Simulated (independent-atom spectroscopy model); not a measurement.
**CoTe₂Pd₂: electron backscattering and penetration**

Material: CoTe₂Pd₂, density 9.554 g/cm³ (from a DFT-relaxed cell). Monte Carlo simulation with 6000 electron tracks, free-atom Dirac elastic cross sections and the Joy-Luo stopping power; no straggling, secondaries or channelling.

Beam tilt 60° from the normal.

| beam (keV) | backscatter coefficient | mean exit energy / beam energy | depth holding 99 % of tracks (nm) | median deposition depth (nm) | radius holding 90 % of exits (nm) |
| --- | --- | --- | --- | --- | --- |
| 10 | 0.55 | 0.80 | 300 | 77 | 170 |
| 25 | 0.56 | 0.81 | 1300 | 350 | 760 |
| 30 | 0.57 | 0.82 | 1800 | 470 | 1000 |

Run: 1.8 s of CPU time on 1 thread of Intel(R) Xeon(R) Processor @ 2.60GHz (shared host), peak memory 0.87 GiB.
